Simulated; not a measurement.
CaF₂ (fluorite), relaxed with HSE06 (plane waves, PAW): a = b = c = 5.468 Å, α = β = γ = 90.00°.

gap (eV): 9.34
B₀ by P(V) fit (GPa): 83.3

The same phase is relaxed and computed with PBEsol in the same code. What are the cell and these values now?

a = b = c = 5.4203 Å, α = β = γ = 90.00°.

- gap (eV) = 7.25
- B₀ by P(V) fit (GPa) = 86.4

All cells were relaxed under the symmetry of their starts (and spin orders); stability against distortions was not tested throughout.

Potentials: the earlier of the program's two PAW sets. The files were generated under PBE; for other functionals the program regenerates the frozen cores, and for LDA and PBEsol the local potential too.

The program is a plane-wave DFT code.
